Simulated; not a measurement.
NbH (space group Cmme)

```yaml
crystal:
  lattice:
    - [1.79407, -2.38083, 0.00000]
    - [1.79407, 2.38083, 0.00000]
    - [0.00000, 0.00000, 4.77075]
  atoms:
    - { symbol: Nb, position: [0.75000, 0.25000, 0.26783] }
    - { symbol: Nb, position: [0.25000, 0.75000, 0.73217] }
    - { symbol: H, position: [0.25000, 0.25000, 0.00000] }
    - { symbol: H, position: [0.75000, 0.75000, 0.00000] }
```

This relaxed cell (volume V₀) is scaled evenly in all directions, its shape held. The atoms relax within the cell's symmetry.

Level of theory: PBEsol (plane waves to 420 eV, PAW, scalar-relativistic). k mesh 16×16×10 (Γ-centred), Fermi-Dirac smearing 0.05 eV. Energies are smeared free energies. Stress and pressure are positive under compression. With the shape held, the modulus is that of even scaling; a crystal free to change shape is softer. NbH is run without spin polarisation. NbH was relaxed with its symmetry unable to fall. This structure of NbH comes from the Materials Project and wasn't matched to a measured cell, so whether it has been observed is unchecked. The zero of ΔE is the relaxed starting cell. The last digit holds for this mesh only.

| V (Å³/atom) | ΔE (meV/atom) |
|---|---|
| 9.577 | 25.0 |
| 9.700 | 15.7 |
| 9.822 | withheld |
| 9.944 | 3.8 |
| 10.067 | 0.9 |
| 10.189 | 0.0 |
| 10.311 | 0.9 |
| 10.433 | 3.5 |
| 10.556 | 7.6 |
| 10.678 | 13.3 |
| 10.800 | 20.4 |

Question: Fit a third-order Birch-Murnaghan form (E₀, V₀, B₀, B₀′ free) to the given rows and predict ΔE at V = 9.822.

Answer: Least squares on the 10 given rows: ΔE = E₀ + (9V₀B₀/16)·y²·[2 + (B₀′ − 4)y], y = (V₀/V)^(2/3) − 1, with V₀ = 10.190 Å³/atom, B₀ = 196.5 GPa (160.2 GPa = 1 eV/Å³; the term in eV is multiplied by 1000), B₀′ = 3.91, E₀ = 0.02 meV/atom; root-mean-square residual 0.03 meV/atom. At 9.822 the fit gives 8.7 meV/atom; the calculation gives 8.6 meV/atom, so the interpolation is off by 0.1 (+1.2 %). For the pressure the fit gives 7.8 GPa against the computed 7.8 GPa.

(Under strain, the slope of the energy per volume gives the stress and its curvature an elastic modulus.)
